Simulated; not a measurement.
WO3 (space group P6/mmm)

```
WO3
1.0
    7.38144     0.00000     0.00000
   -3.69072     6.39252     0.00000
    0.00000     0.00000     3.79687
W O
3 9
Direct
  0.50000   0.50000   0.00000
  0.00000   0.50000   0.00000
  0.50000   0.00000   0.00000
  0.21422   0.42844   0.00000
  0.78578   0.57156   0.00000
  0.78578   0.21422   0.00000
  0.21422   0.78578   0.00000
  0.57156   0.78578   0.00000
  0.42844   0.21422   0.00000
  0.00000   0.50000   0.50000
  0.50000   0.00000   0.50000
  0.50000   0.50000   0.50000
```

Equation-of-state scan: isotropic scaling of the cell above, V₀ being its volume. The atoms relax within the cell's symmetry.

These are r2SCAN (plane waves to 500 eV, PAW, scalar-relativistic) values and carry that method's errors. k mesh 4×4×7 (Γ-centred), Fermi-Dirac smearing 0.05 eV. E stands for the smeared free energy. Stress and pressure are positive under compression. With the shape held, the modulus is that of even scaling; a crystal free to change shape is softer. Spin-orbit coupling is left out, though W is heavy. This is one of several known forms of WO3; the measured ambient cells at hand have space group No. 2 or 14 or 129. WO3 is run without spin polarisation. WO3 was relaxed with its symmetry unable to fall. ΔE is measured from the relaxed starting cell.

```tsv
V (Å³/atom)	ΔE (meV/atom)
13.437	withheld
13.736	65.9
14.034	35.9
14.333	15.5
14.631	3.8
14.930	0.0
15.229	3.5
15.527	13.7
15.826	30.0
16.124	51.8
16.423	78.7
```

**Question.** Fit a third-order Birch-Murnaghan form (E₀, V₀, B₀, B₀′ free) to the given rows and predict ΔE at V = 13.437.

**Answer.** Least squares on the 10 given rows: ΔE = E₀ + (9V₀B₀/16)·y²·[2 + (B₀′ − 4)y], y = (V₀/V)^(2/3) − 1, with V₀ = 14.930 Å³/atom, B₀ = 195.2 GPa (160.2 GPa = 1 eV/Å³; the term in eV is multiplied by 1000), B₀′ = 3.50, E₀ = 0.01 meV/atom; root-mean-square residual 0.03 meV/atom. At 13.437 the fit gives 106.4 meV/atom; the calculation gives 106.3 meV/atom, so the extrapolation is off by 0.1 (+0.1 %). For the pressure the fit gives 24.7 GPa against the computed 24.6 GPa.

(Under strain, the slope of the energy per volume gives the stress and its curvature an elastic modulus.)
